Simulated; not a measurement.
## Is this AlNi₄ stable against decomposition?

Computed with an electronic-structure code, DFT PBE, scalar-relativistic, plane waves, PAW. All cells share a 420 eV cutoff and Γ-centred k meshes spaced at most about 0.3 Å⁻¹ (about 0.25 or finer for metals, 2π included). Spin is collinear in cells that carry moments; the others ran without spin or lost their moments.

Energies over the elements count from the elements' standard structures at the same level, with no fitted energy shifts.

These are static total energies at zero pressure. The magnetic state reached may not be the lowest.

The competitors are the elements and 7 reference phases of this chemical system (from databases or known types: Al3Ni, Al3Ni2, Al3Ni5, Al4Ni3, AlNi, AlNi2, AlNi3), relaxed at the same level; other known phases may be missing.

The candidate was reached from: Al and Ni ordered on bcc sites.

```
Al Ni
1.0
    -1.45369    1.45369    6.71330
     1.45369   -1.45369    6.71330
     1.45369    1.45369   -6.71330
Al Ni
1 4
Direct
  0.50000 0.50000 0.00000
  0.70341 0.70341 0.00000
  0.29659 0.29659 0.00000
  0.89801 0.89801 0.00000
  0.10199 0.10199 0.00000
```

The lowest competing mixture at this composition:

```
phase      space group             source  share of atoms  ΔE_f (eV/atom)
   Ni                -            element          0.2000         -0.0004
AlNi3  Pm-3m (No. 221)  Materials Project          0.8000          -0.431
```

The lowest database cell of Ni (-0.0004) lies slightly below the reference, hence the non-zero entry.

Problem. What are the hull's energy here, the candidate's formation energy and its margin?

Solution. The hull lies at -0.345 eV/atom, the weighted sum of the last column. The candidate has -0.224 eV/atom, which is 121 meV/atom above it. The candidate matches no cell in the subsets of the Crystallography Open Database and the Materials Project at hand. It is metastable at best. Whether it is a true minimum wasn't tested by phonons.
